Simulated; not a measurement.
**RbCmSe₂ in the NaFeO2-type structure**

Level of theory: DFT, PBE, scalar-relativistic, collinear spin; plane waves to 420 eV with PAW datasets, 6×6×6 k-mesh, Gaussian smearing of 0.05 eV. The datasets are the program's generated set soft_2.

```
Rb Cm Se
1.0
     2.16609    1.25059    8.00115
    -2.16609    1.25059    8.00115
     0.00000   -2.50118    8.00115
Rb Cm Se
1 1 2
Direct
  0.50000 0.50000 0.50000
  0.00000 0.00000 0.00000
  0.26747 0.26747 0.26747
  0.73253 0.73253 0.73253
```

This is a trial structure made by placing the elements on a prototype's sites, so it needn't be the stable form.

The geometry is fixed. Moments are started on Cm in several ways. q is the propagation vector of an order in a doubled cell, in units of this cell's reciprocal vectors; doubled cells take an equivalent mesh or are counted from a ferromagnetic run in the same cell, unless said otherwise. Energies count from the first row, the state in which the cell was relaxed.

The starts:
- ferromagnetic
- no spin polarisation
- antiparallel, q = (0, 0, 1/2)
- antiparallel, q = (0, 1/2, 1/2)
- antiparallel, q = (1/2, 1/2, 1/2)

Which start ends lowest?

Lowest, alike within 0.5 meV/atom: antiparallel, q = (0, 0, 1/2); antiparallel, q = (0, 1/2, 1/2).

```json
{"start": "ferromagnetic", "largest typed moment (μB)": "7.37*", "ΔE (meV/atom)": "0.0", "gap on the mesh (eV)": "1.33", "P (GPa)": "0.0", "final spin moments (μB)": "Cm 6.70"}
{"start": "no spin polarisation", "largest typed moment (μB)": "0.00", "ΔE (meV/atom)": "1359.1", "gap on the mesh (eV)": "metal", "P (GPa)": "-2.5", "final spin moments (μB)": "none"}
{"start": "antiparallel, q = (0, 0, 1/2)", "largest typed moment (μB)": "7.00", "ΔE (meV/atom)": "-4.2", "gap on the mesh (eV)": "1.72", "P (GPa)": "-0.1", "final spin moments (μB)": "Cm 6.68, -6.68"}
{"start": "antiparallel, q = (0, 1/2, 1/2)", "largest typed moment (μB)": "7.00", "ΔE (meV/atom)": "-4.2", "gap on the mesh (eV)": "1.71", "P (GPa)": "-0.1", "final spin moments (μB)": "Cm 6.68, -6.68"}
{"start": "antiparallel, q = (1/2, 1/2, 1/2)", "largest typed moment (μB)": "7.00", "ΔE (meV/atom)": "0.0", "gap on the mesh (eV)": "1.39", "P (GPa)": "0.0", "final spin moments (μB)": "Cm 6.70, -6.70"}
```

A star marks runs that didn't start from the typed moments alone: they went on from the state of an earlier run.

The atoms aren't at rest in: no spin polarisation (forces up to 0.57 eV/Å), so relaxing would lower that row.

The row without spin polarisation prices the pairing of the open shell's electrons, not a magnetic ordering energy.

Only orders that fit these small cells were tried, so the real crystal's order may be another.

Hund's first rule gives Cm³⁺ with 7 f electrons 7 unpaired spins, a spin moment of 7 μB; the run has 6.68 μB on Cm (atomic spheres) and 7.21 f electrons on orthogonalised orbitals. The moment is close to the ion's, so in this run the shell is localised and nearly fully polarised.

Semilocal functionals without a U place occupied f levels too high and empty ones too low, so gaps that touch them come out too small. Scalar-relativistic only: spin–orbit splittings of the heavy atoms' levels are missing. Site moments are of spin, integrated over atomic spheres.

A lower state of the open shells can't be excluded.

Wall times, where recorded: PBE fixed-volume relaxation (4 atoms), 38 s; PBE single point (5 runs, 4 to 8 atoms), 18 s to 1.9 min each. They ran on 2 threads (processor not recorded). Launch command: `dft run input.yaml --threads 2 --pin off --max-ram 2662MiB --backend cpu --events-out ev --progress --plain --runs-dir out`. This isn't a like-for-like benchmark. The program was a development build.
